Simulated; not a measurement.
Cs2YAgF6 in space group Fm-3m (No. 225; Cs on 8c, Y on 4b, Ag on 4a, F on 24e) at seven volumes, DFT-r²SCAN with PAW potentials, shape and atoms relaxed at each. One row is withheld.

```json
[
 {"V (Å³/atom)": "17.843", "P (GPa)": "5.54", "gap on the k-mesh (eV)": "3.90"},
 {"V (Å³/atom)": "18.431", "P (GPa)": "3.32", "gap on the k-mesh (eV)": "3.90"},
 {"V (Å³/atom)": "19.019", "P (GPa)": "1.49", "gap on the k-mesh (eV)": "3.90"},
 {"V (Å³/atom)": "19.607", "P (GPa)": "-0.01", "gap on the k-mesh (eV)": "3.91"},
 {"V (Å³/atom)": "20.196", "P (GPa)": "?", "gap on the k-mesh (eV)": "?"},
 {"V (Å³/atom)": "20.784", "P (GPa)": "-2.20", "gap on the k-mesh (eV)": "3.94"},
 {"V (Å³/atom)": "21.372", "P (GPa)": "-2.99", "gap on the k-mesh (eV)": "3.95"}
]
```

### Question
Fit the shown pressures and predict the withheld one.

### Answer
P = (3/2)B₀(x^(7/2) − x^(5/2))[1 + (3/4)(B′ − 4)(x − 1)] with x = (V₀/V)^(2/3). Least squares on the six rows gives V₀ = 19.607 Å³/atom, B₀ = 44.7 GPa, B′ = 5.85. At V = 20.196, x = 0.9805 and P = -1.21 GPa. The run itself gave -1.21 GPa.

### Question
Do the same for the gap.

### Answer
A parabola in y = ln(V/V₀) gives E_g = 3.91 + (0.3)y + (2)y² eV; at y = 0.0296 that is 3.92 eV. The run gave 3.92 eV.

The first step of the workflow began from a Materials Project structure, measured or hypothetical; the Crystallography Open Database copy checked does not list it. Whether it is the stable phase at ambient conditions was not checked. The r²SCAN relaxation kept the symmetry of its start; its stability against distortions is not shown here. The run is not spin-polarised. Spin–orbit coupling is left out wherever it is not named.

Potentials: the later of the program's two PAW sets.
